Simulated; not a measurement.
All numbers below come from an electronic-structure code, DFT PBE, scalar-relativistic, plane waves, PAW. All cells share a 420 eV cutoff and Γ-centred k meshes spaced about 0.3 Å⁻¹ or finer (0.25 for metals, 2π included). Collinear spin where magnetic atoms keep a moment.

A search for Al3RuN relaxed 25 candidates briefly (structure types from databases with the species swapped, cells proposed by chemical analogy and random cells on Wyckoff sites, of up to 10 atoms) and refined the best few, then tested the leader with random kicks and phonons.

Energies over the elements count from the elements' standard structures at the same level (N₂ as a molecule), with no fitted energy shifts.

Question: What is the best cell found for Al3RuN?

Answer: Space group Pmma (No. 51), orthorhombic, a = 6.077 Å, b = 3.027 Å, c = 6.608 Å. Al on a site of symmetry m is surrounded by 1 N at 1.96 Å, 4 Ru at 2.53–2.56 Å and 4 Al at 2.72–2.79 Å; Al on a site of symmetry mm2 is surrounded by 4 N at 2.16 Å, 4 Al at 2.79 Å, 1 Ru at 2.85 Å and 8 Al at 3.03–3.09 Å; around Ru lie 8 Al at 2.53–2.56 Å, 1 Al at 2.85 Å and 4 Ru at 3.03–3.06 Å; around N lie 2 Al at 1.96 Å and 4 Al at 2.16 Å. It came from a cell proposed by chemical analogy (P4/mmm), after a further fall when its atoms were moved at random. Its energy over the elements is −0.72 eV/atom, and it has no gap on the mesh, with no moments. Its phonons show no imaginary mode on the q points computed. With its atoms moved at random it came back.

```
Al Ru N
1.0
     6.07724    0.00000    0.00000
     0.00000    3.02710    0.00000
     0.00000    0.00000    6.60832
Al Ru N
6 2 2
Cartesian
  5.9489 1.5136 1.3528
  3.1670 1.5136 1.3528
  0.1283 1.5136 5.2555
  2.9103 1.5136 5.2555
  4.5579 0.0000 3.5868
  1.5193 0.0000 3.0215
  1.5193 0.0000 0.1706
  4.5579 0.0000 6.4378
  0.0000 1.5136 3.3042
  3.0386 1.5136 3.3042
```

It is the lowest that this search found, not a proven ground state; larger cells weren't tried, and a mixture of other phases may lie lower. The zero gap may come from the functional, which often closes small gaps, or the cell may be a true semimetal. The runs of the search kept here took about 150 CPU minutes on AMD EPYC 7R43 64-Core Processor (Zen 3), a shared host. Some structure types and database cells were kept out of the candidates from the start, so a known form may be missing.
